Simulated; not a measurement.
Simulated powder pattern, Mo Kα, λ = 0.71073 Å (kinematic, ideal powder, no thermal factors, no anomalous dispersion; the 30 strongest lines at most, above 1 %, up to 2θ = 45°):

```
2θ (°)  d (Å)  I/Imax (%)
------  -----  ----------
12.23   3.336         100
19.32   2.117         3.8
20.28   2.018          19
22.93   1.788         3.9
24.61   1.668         8.0
26.80   1.533         6.4
31.48   1.310         1.2
33.80   1.222         7.1
36.07   1.148          11
36.70   1.129         2.0
37.28   1.112         1.7
39.74   1.046         1.5
42.25   0.986         6.7
43.65   0.956         1.1
```

The pattern belongs to a structure relaxed with LDA (plane waves, PAW).

**Question.** Which of these materials gives this?
A. Au, fcc (Cu type)
B. C, graphite
C. Ag, fcc (Cu type)
D. Li, fcc (Cu type)

**Answer.** B, C, graphite

**Question.** Give the lattice parameters.

**Answer.** a = 2.445 Å, c = 6.671 Å.

Space group P6_3/mmc (graphite). The cell was relaxed with LDA under the symmetry of its start. A crystal of weakly bound layers computed without a dispersion correction: the cell and the soft elastic constants depend strongly on that.

Potentials: the later of the program's two PAW sets.
